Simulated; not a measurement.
## CaMg (R-3m), axial (c/a) deformation path

All numbers below come from DFT PBE, scalar-relativistic, plane waves, PAW. Cutoff 420 eV, Γ-centred 18×18×18 k-points, Gaussian smearing of 0.15 eV. No spin polarisation. Energies are free energies at this smearing, counted from the undisturbed cell; pressure is positive in compression.

The starting cell (as given, not relaxed at this level; it stands at 0.0 GPa, and it needn't be the usual structure):

```yaml
crystal:
  lattice:
    - [1.82875, 1.05583, 5.65289]
    - [-1.82875, 1.05583, 5.65289]
    - [0.00000, -2.11166, 5.65289]
  atoms:
    - { symbol: Ca, position: [0.00000, 0.00000, 0.00000] }
    - { symbol: Mg, position: [0.50000, 0.50000, 0.50000] }
```

At fixed volume and fractional coordinates, lengths along (0.000, 0.000, 1.000) are scaled against those across it; ρ is that ratio over its starting value. The cell is metallic on the mesh throughout.

| ρ | ΔE (meV/atom) | pressure (GPa) |
| --- | --- | --- |
| 0.850 | ? | ? |
| 0.920 | 2.9 | 0.3 |
| 1.000 | 0.0 | 0.0 |
| 1.200 | 108.3 | 0.0 |

Task: Give the withheld values.

Result: ΔE (meV/atom) at ρ = 0.850: 27.6; pressure (GPa) at ρ = 0.850: 0.7.

Cost: 4 of the runs behind this (PBE single point; inputs of 2 atoms) took 22 to 31 s of wall time each, on one thread (processor not recorded). The program was a development build.
